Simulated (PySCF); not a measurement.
A molecule has these computed properties:

orbital gap (PBE0/def2-TZVP, PySCF; gas phase, geometry B3LYP-D3(BJ)/def2-SVP): 8.13 eV
mean static polarisability (PBE0/def2-TZVP, PySCF; gas phase, geometry B3LYP-D3(BJ)/def2-SVP): 32.8 bohr³
highest occupied level (PBE/def2-TZVP, PySCF; gas phase, geometry B3LYP-D3(BJ)/def2-SVP): -16.50 eV
highest occupied level (PBE0/def2-TZVP, PySCF; gas phase, geometry B3LYP-D3(BJ)/def2-SVP): -18.29 eV
orbital gap (CAM-B3LYP/def2-TZVP, PySCF; gas phase, geometry B3LYP-D3(BJ)/def2-SVP): 10.72 eV
highest occupied level (CAM-B3LYP/def2-TZVP, PySCF; gas phase, geometry B3LYP-D3(BJ)/def2-SVP): -19.77 eV
orbital gap (PBE/def2-TZVP, PySCF; gas phase, geometry B3LYP-D3(BJ)/def2-SVP): 5.64 eV
mean static polarisability (PBE/def2-TZVP, PySCF; gas phase, geometry B3LYP-D3(BJ)/def2-SVP): 34.4 bohr³
mean static polarisability (CAM-B3LYP/def2-TZVP, PySCF; gas phase, geometry B3LYP-D3(BJ)/def2-SVP): 32.6 bohr³

Problem. Which substance is it?
(A) HClO3W (SMILES [O]=[W](=[O])([OH])[Cl])
(B) CH4FNOSW (SMILES C[O][W](=[NH])([F])=[S])
(C) C2H8FNSi2 (SMILES F[Si@@H]1CNC[SiH2]1)
(D) F3OW+ (SMILES [O]=[W+]([F])([F])[F])

Solution. D, F3OW+ (SMILES [O]=[W+]([F])([F])[F]). The others differ: HClO3W (SMILES [O]=[W](=[O])([OH])[Cl]) has highest occupied level -7.67 eV (PBE/def2-TZVP, PySCF) and highest occupied level -9.28 eV (PBE0/def2-TZVP, PySCF); C2H8FNSi2 (SMILES F[Si@@H]1CNC[SiH2]1) has highest occupied level -5.01 eV (PBE/def2-TZVP, PySCF; gas phase, geometry r2SCAN-D4/def2-SVP) and highest occupied level -7.49 eV (CAM-B3LYP/def2-TZVP, PySCF; gas phase, geometry r2SCAN-D4/def2-SVP); CH4FNOSW (SMILES C[O][W](=[NH])([F])=[S]) has highest occupied level -6.13 eV (PBE/def2-TZVP, PySCF; gas phase, geometry PBE0-D3(BJ)/def2-SVP) and orbital gap 3.52 eV (PBE/def2-TZVP, PySCF; gas phase, geometry PBE0-D3(BJ)/def2-SVP).
